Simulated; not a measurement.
BaBrCl in space group Pnma (No. 62; Ba on 4c, Br on 4c, Cl on 4c) under volume change, HSE06 (plane waves, PAW), shape and atoms relaxed at each volume.

```tsv
V (Å³/atom)	E − E(relaxed) (meV/atom)	P (GPa)	gap on the k-mesh (eV)
28.885	29.6	3.63	5.54
29.837	12.4	2.21	5.58
30.790	…	…	…
31.742	0.0	0.00	5.66
32.694	…	…	…
33.646	9.7	-1.56	5.70
```

Q: Some entries are withheld; supply them.

A: 
- 30.790, E − E(relaxed) (meV/atom): 2.9
- 30.790, P (GPa): 1.01
- 30.790, gap on the k-mesh (eV): 5.62
- 32.694, E − E(relaxed) (meV/atom): 2.6
- 32.694, P (GPa): -0.85
- 32.694, gap on the k-mesh (eV): 5.68

Q: What does a third-order Birch–Murnaghan fit give for V₀, B₀ and B′?

A: V₀ = 31.75 Å³/atom, B₀ = 30.8 GPa, B′ = 4.7.

Q: How does the gap respond to pressure near equilibrium?

A: dE_g/d ln V ≈ 0.9 eV, so dE_g/dP = −(dE_g/d ln V)/B₀ ≈ -31 meV/GPa (for the gap sampled on this mesh).

The workflow started from a Materials Project entry (that database holds measured and hypothetical structures alike); the Crystallography Open Database copy checked does not list it. Its standing as an ambient phase is unchecked. The cell was relaxed with HSE06 under the symmetry of its start; its stability against distortions is not shown here. Spin–orbit coupling is left out wherever it is not named.

Potentials: the later of the program's two PAW sets.
